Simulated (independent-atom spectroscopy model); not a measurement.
## AlBW: photoelectron survey

Material: AlBW, density 10.663 g/cm³ (from a cell in the Crystallography Open Database). Peak areas are calculated for a homogeneous solid (computed cross sections, dipole angular factors, TPP-2M paths, tabulated binding energies of the elements, no chemical shifts). The TPP-2M gap parameter is set to 0, which shortens the paths if the solid is an insulator. At this photon energy non-dipole terms are ignored and TPP-2M is extrapolated. Listed are full shells bound by more than 14 eV, with kinetic energy above 150 eV and area above 1 % of the strongest (a doublet is listed only if both partners pass the cuts on binding and kinetic energy, and then whole if its stronger partner passes 1 %); Auger lines and the 2s levels of N, O and F are left out, and shallow levels are bands in real solids.

Conditions: photon energy 9251.7 eV, 60° between source and analyser.

Peaks as binding energy (eV) (assignment, relative intensity): 36.8 (W 5p3/2, 4.1), 45.3 (W 5p1/2, 2.6), 75.6 (W 5s, 2.9), 117.8 (Al 2s, 1.2), 243.5 (W 4d5/2, 14.4), 255.9 (W 4d3/2, 11.1), 423.6 (W 4p3/2, 27.1), 490.4 (W 4p1/2, 16.1), 594.1 (W 4s, 15.3), 1559.0 (Al 1s, 17.0), 1809.0 (W 3d5/2, 62.9), 1872.0 (W 3d3/2, 47.7), 2281.0 (W 3p3/2, 100.0), 2575.0 (W 3p1/2, 55.9), 2820.0 (W 3s, 45.8).

Question: How do the shares of the listed intensity compare with the atomic fractions?

Answer: W: 95.7 % of the intensity, 33.3 % of the atoms; Al: 4.3 % of the intensity, 33.3 % of the atoms. Subshell cross sections and mean free paths differ from peak to peak. No peak is listed for B (not excited, outside the range or under the cut).
